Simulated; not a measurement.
A: Al$_{2}$HgS$_{4}$ (space group I-4), a = b = 5.5797 Å, c = 10.2359 Å, α = β = γ = 90.00°
B: TiB2 (AlB2 type, space group P6/mmm), a = b = 3.025 Å, c = 3.223 Å, α = β = 90.00°, γ = 120.00°
C: TaSi2 (CrSi2 type, space group P6_222), a = 4.776 Å, b = 4.776 Å, c = 6.563 Å, α = 90.00°, β = 90.00°, γ = 120.00°
D: TiAl (CuAu type, space group P4/mmm), a = b = 2.8129 Å, c = 4.0584 Å, α = β = γ = 90.00°

Scan: energy against volume (even scaling of the relaxed cell, symmetry kept). All come from one method, each on a k mesh of its own. All were relaxed with their symmetry unable to fall. Spin-orbit coupling is left out. TaSi2 is run without spin polarisation. TiAl is run without spin polarisation. TiB2 is run without spin polarisation.

### Question
Put the candidates in order of bulk modulus at fixed cell shape (fitted), highest first, for r2SCAN (plane waves to 500 eV, PAW, scalar-relativistic).

### Answer
B (263 GPa), C (197 GPa), D (121 GPa), A (44.0 GPa)

(Under strain, the slope of the energy per volume gives the stress and its curvature an elastic modulus.)
